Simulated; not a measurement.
SrAg2Ge2 in space group I4/mmm (No. 139; Sr on 2a, Ag on 4d, Ge on 4e), plane-wave PAW r²SCAN, all energies at zero smearing, with the estimated change up to a 700 eV cutoff added, with one set of potentials and settings (totals compare only within such a set). Cell of 5 atoms (1 Sr, 2 Ag, 2 Ge): -27370.639 eV.

```
element                reference phase  E (eV/atom)
-------  -----------------------------  -----------
Sr       P6_3/mmc, 2 atoms in the cell   -3555.1144
Ag           R-3m, 3 atoms in the cell   -7603.9440
Ge          Fd-3m, 2 atoms in the cell   -4302.9041
```

Formation energy per atom, worked out: (-27370.639 − 1×(-3555.1144) − 2×(-7603.9440) − 2×(-4302.9041))/5 = -0.366 eV/atom (-35 kJ per mol of atoms), at 0 K, without zero-point energy or fitted corrections.

The workflow started from a Materials Project entry (that database holds measured and hypothetical structures alike); the Crystallography Open Database files this formula in space group No. 139, but the cells were not matched. Its standing as an ambient phase is unchecked. Symmetry was held in the r²SCAN relaxation; its stability against distortions is not shown here. The run is not spin-polarised. The references are the lowest solids computed at this level, not always the standard phases.

Potentials: the later of the program's two PAW sets.
